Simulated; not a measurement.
TlCl:
Space group Pm-3m (No. 221); a = 3.830 Å, b = 3.830 Å, c = 3.830 Å, α = 90.00°, β = 90.00°, γ = 90.00°

```csv
atom,site,symmetry,x,y,z
Tl,1a,m-3m,0.0000,0.0000,0.0000
Cl,1b,m-3m,0.5000,0.5000,0.5000
```

Relaxed with r²SCAN+D4. The unnamed program at the r²SCAN+D4 level (PAW) gives a gap of 2.49 eV.

Problem. What gap does HSE06 give on the same cell (PAW)?

Solution. 2.82 eV, 0.33 eV more. The hybrid was solved on a coarser mesh and at special points; its gap is the smallest among all of these.

```tsv
k	v1 r²SCAN+D4	c1 r²SCAN+D4	v1 HSE06	c1 HSE06
Γ	-1.63	8.30	[?]	[?]
R	-2.11	2.89	[?]	[?]
M	-1.16	5.30	[?]	[?]
X	0.00	2.49	0.00	2.82
```

Problem. Top valence (v1) and lowest conduction level (c1) in eV from each method's valence maximum (which need not be a listed point): supply the withheld HSE06 values.

Solution. 
- M, v1 HSE06: -1.41
- M, c1 HSE06: 5.81
- R, v1 HSE06: -2.02
- R, c1 HSE06: 3.29
- Γ, v1 HSE06: -1.92
- Γ, c1 HSE06: 8.72

Cost on shared cores: the r²SCAN+D4 run (SCF on a 7×7×7 mesh, then bands and DOS) about 15 core-seconds (a rough figure), the HSE06 run (SCF on 5×5×5, then a few points) very roughly 50 core-seconds; the tasks are unlike.

The cell was relaxed with r²SCAN+D4 under the symmetry of its start; phonons on a q-mesh show no instability. Spin–orbit coupling is left out wherever it is not named.

Potentials: the later of the program's two PAW sets.
